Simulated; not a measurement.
## How far is this NaHfO from the hull?

Method: DFT PBE, scalar-relativistic, plane waves, PAW. Settings: cutoff 420 eV, Γ-centred meshes spaced at most about 0.3 Å⁻¹, and about 0.25 Å⁻¹ or finer for metals (2π included), Gaussian smearing. No spin polarisation.

Formation energies are uncorrected and refer to the elements' standard structures at the same level (O₂ as a molecule).

All energies are static (0 K, no zero-point motion). These runs have no spin–orbit coupling, which can matter for Hf. In NaHfO P4/mmm an odd number of electrons in the primitive cell allows no gap without spin; a larger cell or a magnetic state could open one. A magnetic state wasn't ruled out in cells without spin, among them NaHfO P4/mmm.

The competitors are the elements and 6 reference phases of this chemical system (from databases or known types, among them HfO2, HfO3), relaxed at the same level; some compounds that the Crystallography Open Database lists aren't among them, so the margin is a lower bound.

The candidate was reached from: MgNiH type (P4/mmm).

```cif
data_structure
_symmetry_space_group_name_H-M 'P 1'
_symmetry_Int_Tables_number 1
_cell_length_a 3.0836
_cell_length_b 3.0836
_cell_length_c 5.8213
_cell_angle_alpha 90.000
_cell_angle_beta 90.000
_cell_angle_gamma 90.000
_cell_volume 55.35
loop_
_atom_site_label
_atom_site_type_symbol
_atom_site_fract_x
_atom_site_fract_y
_atom_site_fract_z
_atom_site_occupancy
Na1 Na 0.50000 0.50000 0.50000 1
Hf1 Hf 0.00000 0.00000 0.00000 1
O1 O 0.50000 0.50000 0.00000 1
```

Q: Where does it stand against these competitors?

A: Not stable. Its formation energy is -1.250 eV/atom. The lowest competing mixture at this composition is this:

| phase | space group | source | share of atoms | ΔE_f (eV/atom) |
| --- | --- | --- | --- | --- |
| Na | - | element | 0.3333 | -0.0014 |
| Hf | - | element | 0.1667 | -0.0012 |
| HfO2 | P2_1/c (No. 14) | COD | 0.5000 | -3.461 |

The lowest database cells of Na (-0.0014) and Hf (-0.0012) lie slightly below the reference, hence the non-zero entries.

The mixture lies at -1.731 eV/atom, and the candidate lies at least 0.48 eV/atom above it. The candidate matches no cell in the subsets of the Crystallography Open Database and the Materials Project at hand. The margin is far too high for a likely synthesis.
